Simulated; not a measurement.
Question: Each is relaxed and computed with r²SCAN (plane waves, PAW). Which is the only metal?
(A) SiC, 4H polytype
(B) Ru2C, P-3m1 (C on 1a, Ru on 2d)
(C) SiCO4, I-4 (Si on 2a, C on 2c, O on 8g)
(D) HfC, zinc blende

Answer: B, Ru2C, P-3m1 (C on 1a, Ru on 2d). Ru2C: metal; SiC: gap 2.60 eV (indirect); SiCO4: gap 7.90 eV (indirect); HfC: gap 0.57 eV (direct). Constructed cells (a structure type filled with these elements, in neither database checked): Ru2C, P-3m1 (C on 1a, Ru on 2d). Typed or built starts, not in the databases checked: SiCO4, I-4 (Si on 2a, C on 2c, O on 8g); HfC, zinc blende. Not the usual ambient phase: HfC, zinc blende. All cells were relaxed under the symmetry of their starts (and spin orders); stability against distortions was not tested throughout. Rows with no word on spin ran without spin polarisation. Scalar-relativistic: spin–orbit coupling is off unless named, which matters more the heavier the elements.

Potentials: the earlier of the program's two PAW sets. The files were generated under PBE; for other functionals the program regenerates the frozen cores, and for LDA and PBEsol the local potential too.
